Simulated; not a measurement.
Consider the following.

hypothetical SnO2 (space group P4_2/nmc)

```
CELL_PARAMETERS angstrom
      7.11555     0.00000     0.00000
      3.55777     3.55777     0.00000
      0.00000     0.00000     5.40266
ATOMIC_POSITIONS crystal
  Sn 0.00000 0.00000 0.00000
  Sn 0.50000 0.00000 0.00000
  Sn 0.00000 0.50000 0.50000
  Sn 0.50000 0.50000 0.50000
  O  0.75000 0.50000 0.18202
  O  0.25000 0.50000 0.18202
  O  0.75000 0.50000 0.68202
  O  0.25000 0.50000 0.68202
  O  0.25000 0.00000 0.31798
  O  0.75000 0.00000 0.31798
  O  0.25000 0.00000 0.81798
  O  0.75000 0.00000 0.81798
```

The atoms are displaced by Q × the pattern below (from a DFPT mode at M = (0.5, 0.5, 0.0), largest move 1; Q in Å), at fixed cell. It is one choice among 2 degenerate patterns. (q is in reciprocal vectors of the primitive cell; the cell shown is doubled to hold the pattern.)

| atom | x | y | z |
|---|---|---|---|
| Sn1 | 0.000 | 0.000 | 0.632 |
| Sn2 | 0.000 | 0.000 | -0.632 |
| O5 | 0.000 | 0.526 | 0.000 |
| O6 | 0.000 | -0.526 | 0.000 |
| O7 | 0.000 | 1.000 | 0.000 |
| O8 | 0.000 | -1.000 | 0.000 |
| O9 | -1.000 | 0.000 | 0.000 |
| O10 | 1.000 | 0.000 | 0.000 |
| O11 | -0.526 | 0.000 | 0.000 |
| O12 | 0.526 | 0.000 | 0.000 |

Atoms not listed stay in place.

Level of theory: PBEsol (plane waves to 420 eV, PAW, scalar-relativistic). k mesh 9×9×6 (Γ-centred), Fermi-Dirac smearing 0.05 eV. Energies are smeared free energies. SnO2 was placed on the given prototype; in this space group it isn't among the measured cells at hand, so it is a hypothetical phase, unless it forms under other conditions; the measured ambient cells at hand have space group No. 136. SnO2 was relaxed with its symmetry unable to fall. The zero of ΔE is the undisplaced structure.

The scan covers Q from -0.440 to 0.440 Å in 13 points.

Task: Is this a single well or a double well?

Result: A double well: the undisplaced structure is a maximum between two minima.

Task: Which space group does the distorted structure have?

Result: P-42_1m (No. 113), lowered from P4_2/nmc.

Task: By a smooth curve through the points, how far does the most displaced atom move to reach the deepest minimum?

Result: 0.27 Å from zero.

Task: By a smooth curve, how deep is the well, measured from the undisplaced structure?

Result: 242 meV/cell, cell held fixed.

Task: What is the energy change at Q = 0.440 Å?

Result: 539 meV/cell.

(For displaced atoms, the force is minus the slope of the energy, and its curvature is a force constant, which sets phonon frequencies.)
